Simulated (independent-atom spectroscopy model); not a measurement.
# X-ray reflectivity of La / Zr / Au / VO₂ / MgO

Simulated: specular X-ray reflectivity by Parratt recursion with Névot-Croce roughness and Henke factors; no beam divergence or background; θ is the grazing angle of incidence, not 2θ. Photon energy 6930.3 eV; layers from the top.

| layer | density (g/cm³) | thickness (nm) | roughness of its top (nm) |
| --- | --- | --- | --- |
| La | 5.43 | 7.76 | 0.25 |
| Zr | 6.2 | 8.33 | 0.17 |
| Au | 17.05 | 5.8 | 0.26 |
| VO₂ | 4.15 | 2.45 | 0.82 |
| MgO | 3.58 | substrate | 0.32 |

(θ (°), log₁₀ R): (0.100, -0.06), (0.150, -0.09), (0.200, -0.13), (0.250, -0.18), (0.300, -0.25), (0.350, -0.39), (0.400, -0.72), (0.450, -1.28), (0.500, -0.58), (0.550, -0.64), (0.600, -1.07), (0.650, -1.18), (0.700, -0.98), (0.750, -1.06), (0.800, -1.42), (0.850, -2.04), (0.900, -2.27), (0.950, -2.24), (1.000, -2.51), (1.050, -2.89), (1.100, -3.02), (1.150, -3.43), (1.200, -3.97), (1.250, -2.87), (1.300, -2.51), (1.350, -2.47), (1.400, -2.67), (1.450, -3.13), (1.500, -3.44), (1.550, -3.16), (1.600, -3.06), (1.650, -3.21), (1.700, -3.65), (1.750, -4.56), (1.800, -4.22), (1.850, -3.73), (1.900, -3.52), (1.950, -3.47), (2.000, -3.56), (2.050, -3.86), (2.100, -4.49), (2.150, -4.43), (2.200, -3.95), (2.250, -3.81), (2.300, -3.93), (2.350, -4.34), (2.400, -4.85), (2.450, -4.40), (2.500, -4.07), (2.550, -3.98), (2.600, -4.06), (2.650, -4.31), (2.700, -4.84), (2.750, -5.65), (2.800, -4.87), (2.850, -4.52), (2.900, -4.47), (2.950, -4.67), (3.000, -5.15), (3.050, -5.35)

The reflectivity stays below one half from 0.35° on. Away from its ends the grid shows 9 minima deeper than 0.02 in log₁₀ R, and log₁₀ R is -5.3 at 3.05°.
